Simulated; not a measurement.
This input for rocksalt-structured AcTe was spoiled on purpose:

```yaml
crystal:
  lattice:
    - [0.0, 3.30049923, 3.30049923]
    - [3.30049923, 0.0, 3.30049923]
    - [3.30049923, 3.30049923, 0.0]
  atoms:
    - { symbol: Ac, position: [0.5, 0.5, 0.5] }
    - { symbol: Te, position: [0.0, 0.0, 0.0] }
basis:
  ecutwfc: 600
  ecutrho_ratio: 5
kpoints:
  mp_grid: { grid: [8, 8, 8] }
hamiltonian:
  xc: lda+u
scf:
  occupations: { method: gaussian, width: 0.05 }
  max_iter: 60
output:
  forces: true
  stress: true
```

Launched as:
```sh
dft run input.yaml --threads 4 --pin off --max-ram 4096MiB --backend cpu --events-out ev --progress --plain --runs-dir out
```

Task: What is wrong with it?

Result: An unknown functional. Against the sound input: hamiltonian.xc: "pbesol" → "lda+u" (the cap on iterations is only a precaution).

What the program printed:

```
Error: YAML parse error: error: line 15 column 7: hamiltonian.xc: unknown variant `lda+u`, expected one of `lda`, `lda-pw`, `pw92`, `pbe`, `pbesol`, `rpbe`, `revpbe`, `blyp`, `pbe0`, `revpbe0`, `b3lyp`, `b3lyp5`, `hse06`, `wpbeh`, `hiss`, `lc_wpbe`, `cam_b3lyp`, `hf`, `r2scan`, `r2scanh`, `r2scan0`, `r2scan50`
  --> <input>:15:7
   |
```

The input was refused before any iteration. Cost: 0.01 s on 4 threads of Arm Neoverse V1 (shared host), peak memory 0.06 GiB. The run before the change (PBEsol, 600 eV, 8×8×8 mesh) gave:

```tsv
run	P (GPa)	gap on the mesh (eV)	cell moment (μB)	largest force component (eV/Å)
sound	0.0	metal	–	0.000
```

The start was a prototype's sites filled with these elements, not a measured cell.

Of that run: The cell is a metal with an odd number of electrons, and spin polarisation wasn't tried.
